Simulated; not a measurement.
Given:

LuIr₂:
Space group Fd-3m, origin choice 1 (No. 227); a = b = c = 7.463 Å, α = β = γ = 90.00°

```json
[
 {"atom": "Lu", "site": "8b", "symmetry": "-43m", "x": "0.5000", "y": "0.5000", "z": "0.5000"},
 {"atom": "Ir", "site": "16c", "symmetry": ".-3m", "x": "0.1250", "y": "0.1250", "z": "0.1250"}
]
```
(The calculation used a cell of 6 atoms; values per cell refer to that cell.)

This is the r²SCAN-relaxed structure.

Question: All from the unnamed program at the r²SCAN level (PAW), unless another level is named. Estimate the density of states at the Fermi level.

Answer: 0.50 states/eV per atom (mean over ±0.08 eV).

Question: Give the formation energy from the elements (no fitted shifts).

Answer: -0.88 eV/atom.

The first step of the workflow began from a Materials Project structure, measured or hypothetical; the Crystallography Open Database files this formula in space group No. 227, but the cells were not matched. Whether it is the stable phase at ambient conditions was not checked. Symmetry was held in the r²SCAN relaxation; its stability against distortions is not shown here. No spin polarisation was allowed. The references are the lowest solids computed at this level, not always the standard phases. Scalar-relativistic: spin–orbit coupling is off unless named, which matters more the heavier the elements.

Potentials: the later of the program's two PAW sets.
